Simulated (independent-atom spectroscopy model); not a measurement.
X-ray reflectivity of GaAs / B₄C / MoSe₂ / Si

Simulated: specular X-ray reflectivity by Parratt recursion with Névot-Croce roughness and Henke factors; no beam divergence or background; θ is the grazing angle of incidence, not 2θ. Photon energy 6930.3 eV; layers from the top.

```
layer  density (g/cm³)  thickness (nm)  roughness of its top (nm)
 GaAs             4.55            6.58                       0.39
  B₄C             2.46            37.9                       0.69
MoSe₂             6.89              21                       0.85
   Si             2.33       substrate                       0.61
```

```csv
θ (°),log₁₀ R
0.07,-0.01
0.09,-0.01
0.11,-0.01
0.13,-0.01
0.15,-0.02
0.17,-0.02
0.19,-0.02
0.21,-0.03
0.23,-0.03
0.25,-0.05
0.27,-0.11
0.29,-0.05
0.31,-0.10
0.33,-0.37
0.35,-0.08
0.37,-0.12
0.39,-0.39
0.41,-0.39
0.43,-0.31
0.45,-0.70
0.47,-1.58
0.49,-1.92
0.51,-1.47
0.53,-0.88
0.55,-0.97
0.57,-1.78
0.59,-2.17
0.61,-1.61
0.63,-1.85
0.65,-1.90
0.67,-1.79
0.69,-2.27
0.71,-2.68
0.73,-1.87
0.75,-1.82
0.77,-2.30
0.79,-3.62
0.81,-2.77
0.83,-2.92
0.85,-3.10
```

The reflectivity stays below one half from 0.39° on. Away from its ends the grid shows 8 minima deeper than 0.02 in log₁₀ R, and log₁₀ R is -3.1 at 0.85°. Above the critical angle this step would barely resolve the fastest fringes.
